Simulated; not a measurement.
MoPt (rock salt, Fm-3m) at seven volumes, PBEsol in a plane-wave PAW code, scaled uniformly. One row is withheld.

| V (Å³/atom) | P (GPa) |
|---|---|
| 15.829 | ? |
| 16.351 | 15.73 |
| 16.873 | 7.20 |
| 17.394 | 0.00 |
| 17.916 | -6.08 |
| 18.438 | -11.20 |
| 18.960 | -15.50 |

Question: Fit the shown pressures and predict the withheld one.

Answer: P = (3/2)B₀(x^(7/2) − x^(5/2))[1 + (3/4)(B′ − 4)(x − 1)] with x = (V₀/V)^(2/3). Least squares on the six rows gives V₀ = 17.394 Å³/atom, B₀ = 220 GPa, B′ = 4.69. At V = 15.829, x = 1.0649 and P = 25.89 GPa. The run itself gave 25.81 GPa.

The start of the workflow was typed in or built on a structure type; neither database checked (COD, Materials Project) lists it. Whether it is the stable phase at ambient conditions was not checked. The PBEsol relaxation kept the symmetry of its start; of distortions, only those at the zone centre were tested. The run is not spin-polarised. Its formation energy is positive at this level, so the cell may be metastable or incomplete. Spin–orbit coupling is left out wherever it is not named.

Potentials: the earlier of the program's two PAW sets. The files were generated under PBE; for other functionals the program regenerates the frozen cores, and for LDA and PBEsol the local potential too.
